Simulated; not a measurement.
MoS$_{2}$:
```cif
data_MoS2
_chemical_formula_sum 'Mo1 S2'
_space_group_name_H-M_alt 'P-3m1'
_space_group_IT_number 164
_space_group_name_Hall '-P 3 2"'
_cell_length_a 3.19451
_cell_length_b 3.19451
_cell_length_c 6.92320
_cell_angle_alpha 90.000
_cell_angle_beta 90.000
_cell_angle_gamma 120.000
loop_
_atom_site_label
_atom_site_type_symbol
_atom_site_symmetry_multiplicity
_atom_site_Wyckoff_symbol
_atom_site_fract_x
_atom_site_fract_y
_atom_site_fract_z
_atom_site_occupancy
Mo1 Mo 1 a 0.00000 0.00000 0.00000 1
S1 S 2 d 0.33333 0.66667 0.22862 1
```

Relaxed at zero pressure with PBE in a plane-wave PAW code.

**Question.** The volume is lowered by 3 % and shape and atoms relax at that volume. What pressure results, and how do the axes share the change?

**Answer.** 0.2 GPa; a -0.1 %, b -0.1 %, c -2.7 %; the energy rises by 0 meV/atom.

**Question.** Give the new structure.

**Answer.** 
Space group P-3m1 (No. 164); a = 3.190 Å, b = 3.190 Å, c = 6.735 Å, α = 90.00°, β = 90.00°, γ = 120.00°

```json
[
 {"atom": "Mo", "site": "1a", "symmetry": "-3m.", "x": "0.0000", "y": "0.0000", "z": "0.0000"},
 {"atom": "S", "site": "2d", "symmetry": "3m.", "x": "0.3333", "y": "0.6667", "z": "0.2354"}
]
```

The phase is kept; no other phase was compared at this pressure.

A made-up cell: these elements were put on the sites of a structure type; the Crystallography Open Database copy checked does not list it. It is not the phase usual at ambient conditions (space group No. 160, 194). The cell was relaxed with PBE under the symmetry of its start; its stability against distortions is not shown here. The run is not spin-polarised. A crystal of weakly bound layers computed without a dispersion correction: the cell and the soft elastic constants depend strongly on that.

Potentials: the later of the program's two PAW sets.
